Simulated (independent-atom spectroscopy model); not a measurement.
Simulated: angle-resolved photoelectron peak ratio of a uniform film on a substrate, with effective attenuation lengths from TPP-2M inelastic mean free paths (nominal band gaps) corrected for elastic scattering by the single-scattering albedo, Dirac-Hartree-Slater cross sections, magic-angle geometry in the dipole approximation. Angles are from the surface normal. Film VO₂ (4.53 g/cm³) on SiO₂ (2.2 g/cm³), photon energy 1486.7 eV, peaks V 2p3/2 (film) and Si 2s (substrate).

Attenuation lengths: 1.71 nm for the film peak in the film, 2.24 nm for the substrate peak in the film and 3.46 nm in the substrate.

Task: The model is R = R∞·[1 − exp(−d/(L_f cos θ))]/exp(−d/(L_s cos θ)), with L_f and L_s the lengths of the film and substrate peaks in the film, and R∞ = 4.784 the ratio of the two bulk signals. How thick is the film?

| emission angle (°) | film/substrate ratio |
| --- | --- |
| 0 | 4.12 |
| 10 | 4.20 |
| 20 | 4.45 |
| 30 | 4.93 |
| 40 | 5.77 |
| 45 | 6.41 |
| 50 | 7.30 |
| 55 | 8.58 |

Result: d = 1.2 nm. At normal emission 1 − exp(−d/L_f) = 0.504 and exp(−d/L_s) = 0.586, which gives R ≈ 4.12.
